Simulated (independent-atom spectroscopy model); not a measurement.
# ThGe₂Pd₂: photoelectron survey

Material: ThGe₂Pd₂, density 10.512 g/cm³ (from a cell in the Crystallography Open Database). Simulated without chemical shifts from Dirac-Slater cross sections, dipole angular factors and TPP-2M paths; analyser transmission is flat. The TPP-2M gap parameter is set to 0, which shortens the paths if the solid is an insulator. At this photon energy non-dipole terms are ignored and TPP-2M is extrapolated. Listed are full shells bound by more than 14 eV, with kinetic energy above 150 eV and area above 1 % of the strongest (a doublet is listed only if both partners pass the cuts on binding and kinetic energy, and then whole if its stronger partner passes 1 %); Auger lines and the 2s levels of N, O and F are left out, and shallow levels are bands in real solids.

Conditions: photon energy 9251.7 eV, 45° between source and analyser.

```
binding energy (eV)  assignment  relative intensity
               16.6    Th 6p3/2                 1.3
               24.5    Th 6p1/2                0.80
               50.9    Pd 4p3/2                 3.5
               55.7    Pd 4p1/2                 2.1
               85.4    Th 5d5/2                 5.3
               87.1       Pd 4s                 3.5
               92.5    Th 5d3/2                 4.1
              120.8    Ge 3p3/2                 3.5
              124.9    Ge 3p1/2                 1.9
              180.1       Ge 3s                 5.5
              182.0    Th 5p3/2                 7.3
              229.0    Th 5p1/2                 4.3
              290.0       Th 5s                 3.6
              333.1    Th 4f7/2                 5.0
              335.2    Pd 3d5/2                 4.2
              340.5    Pd 3d3/2                 3.0
              342.4    Th 4f5/2                 4.2
              532.3    Pd 3p3/2                21.3
              559.9    Pd 3p1/2                12.3
              671.6       Pd 3s                17.8
              675.2    Th 4d5/2                27.4
              712.1    Th 4d3/2                20.8
              966.4    Th 4p3/2                29.7
             1168.0    Th 4p1/2                16.6
             1217.0    Ge 2p3/2                23.3
             1248.1    Ge 2p1/2                12.8
             1330.0       Th 4s                12.5
             1414.6       Ge 2s                32.4
             3173.0    Pd 2p3/2               100.0
             3330.0    Pd 2p1/2                57.0
             3332.0    Th 3d5/2                95.2
             3491.0    Th 3d3/2                71.5
             3604.0       Pd 2s                66.1
             4046.0    Th 3p3/2                81.4
             4830.0    Th 3p1/2                38.0
             5182.0       Th 3s                23.4
```
